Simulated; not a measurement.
## AuCu3-type RaIr3

Level of theory: DFT, PBEsol, scalar-relativistic, no spin polarisation; plane waves to 600 eV with PAW datasets, 8×8×8 k-mesh, Gaussian smearing of 0.05 eV; PAW files: the program's generated set soft_2.

```
Ra Ir
1.0
     4.54244    0.00000    0.00000
     0.00000    4.54244    0.00000
     0.00000    0.00000    4.54244
Ra Ir
1 3
Direct
  0.00000 0.00000 0.00000
  0.00000 0.50000 0.50000
  0.50000 0.50000 0.00000
  0.50000 0.00000 0.50000
```

This is a trial structure made by placing the elements on a prototype's sites, so it needn't be the stable form.

At this volume the pressure is -19.5 GPa, so the search was stopped short, and this level's equilibrium lies at a smaller volume.

The cell has space group Pm-3m (read at 0.01 Å). In it the stress is -19.54, -19.54, -19.54, 0.00, 0.00, 0.00 GPa and the largest force component 0.000 eV/Å. Each change below starts from this cell, without further relaxation. Stress is in GPa, positive in compression, in the order xx, yy, zz, yz, xz, xy; energies are counted from the cell above and are free energies with the smearing's entropy, which match forces and stress in a metal.

Problem. What happens when atom 3 (Ir) is moved by 0.12 Å along y?

Solution. The energy changes by 3.7 meV per cell, and the force on it along the shift is -0.069 eV/Å (−F/u = 0.58 eV/Å²). Stress: -19.25, -19.47, -19.55, 0.00, 0.00, 0.00.
```tsv
atom	Fx (eV/Å)	Fy	Fz
Ra1	0.000	0.349	0.000
Ir2	0.000	0.025	0.000
Ir3	0.000	-0.069	0.000
Ir4	0.000	-0.305	0.000
```
In a harmonic crystal the energy would rise by −½F·u = ½ × 0.58 × 0.12² eV = 4.1 meV, close to the run's value; the rest is anharmonic or numerical.

Problem. What stress follows from an engineering strain of 1 % in xz, atoms carried along?

Solution. -19.53, -19.53, -19.53, 0.00, -0.26, 0.00 GPa; the energy changes by 0.5 meV per cell.
The change of the stress over the strain gives a clamped-atom stiffness of about 26 GPa for this component.

These numbers lack spin–orbit coupling.

Cost: 3 timed runs behind this (PBEsol single point; inputs of 4 atoms) needed 25 to 45 s of wall time each, on 4 threads (processor not recorded). Launch command: `dft run input.yaml --threads 4 --pin off --max-ram 4096MiB --backend cpu --events-out ev --progress --plain --runs-dir out`. The program was a development build.
